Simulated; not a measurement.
**Property card for Nd$_{2}$HgS$_{4}$**

Nd2HgS4:
```cif
data_Hg2Nd4S8
_chemical_formula_sum 'Nd4 Hg2 S8'
_space_group_name_H-M_alt 'P 1'
_space_group_IT_number 1
_cell_length_a 8.16147
_cell_length_b 8.16147
_cell_length_c 8.16147
_cell_angle_alpha 60.000
_cell_angle_beta 60.000
_cell_angle_gamma 60.000
loop_
_space_group_symop_operation_xyz
  'x, y, z'
loop_
_atom_site_label
_atom_site_type_symbol
_atom_site_fract_x
_atom_site_fract_y
_atom_site_fract_z
_atom_site_occupancy
Nd1 Nd 0.62500 0.12500 0.62500 1
Nd2 Nd 0.62500 0.62500 0.62500 1
Nd3 Nd 0.12500 0.62500 0.62500 1
Nd4 Nd 0.62500 0.62500 0.12500 1
Hg1 Hg 0.25000 0.25000 0.25000 1
Hg2 Hg 0.00000 0.00000 0.00000 1
S1 S 0.86918 0.86918 0.86918 1
S2 S 0.85753 0.38082 0.38082 1
S3 S 0.86918 0.86918 0.39247 1
S4 S 0.38082 0.85753 0.38082 1
S5 S 0.39247 0.86918 0.86918 1
S6 S 0.38082 0.38082 0.38082 1
S7 S 0.86918 0.39247 0.86918 1
S8 S 0.38082 0.38082 0.85753 1
```
Starting moments (μB, in the order of the atoms Nd Nd Nd Nd Hg Hg S S S S S S S S): 3.1 3.1 3.1 3.1 0.0 0.0 -0.1 -0.1 -0.1 -0.1 -0.1 -0.1 -0.1 -0.1.

Space group Fd-3m (No. 227), spinel; conventional cell a = 11.5421 Å, b = 11.5421 Å, c = 11.5421 Å, α = 90.00°, β = 90.00°, γ = 90.00°.

Method: r²SCAN in a plane-wave PAW code. The cell and atoms are relaxed at this level. Other levels are named where they apply.

**Cell and energy**

- Volume per atom = 27.46 Å³
- Density = 5.33 g/cm³

**Electronic structure**

- Band gap = 0.83 eV (smallest direct gap 0.84 eV)
- Valence-band maximum = at L
- Conduction-band minimum = at Γ
- Electron effective mass = 0.17 mₑ (isotropic)
- Weight of the conduction-edge state by species (Voronoi cells) = S 36 %, Hg 32 %, Nd 31 %
- Weight of the valence-edge state by species (Voronoi cells) = Nd 61 %, S 37 %, Hg 3 %

**Magnetism**

- Magnetic order = ferromagnetic
- Net moment = 0.86 μB per atom

**Charges**

Bader charges: Nd +1.86, Hg +0.69, S -1.10 e

The start of the workflow was typed in or built on a structure type; neither database checked (COD, Materials Project) lists it. Whether it is the stable phase at ambient conditions was not checked. Symmetry was held in the r²SCAN relaxation; its stability against distortions is not shown here. The final state is ferromagnetic, chosen from 2 collinear starts compared on coarse meshes (ties went to the first, and starts can fall back to one state), not a proven ground state. The 4f shell is in the valence, and the state reached may lie above the lowest one. Other orbital occupations within this spin state were not tried. No Hubbard U is applied. Scalar-relativistic: spin–orbit coupling is off unless named, which matters more the heavier the elements.

Potentials: the later of the program's two PAW sets.
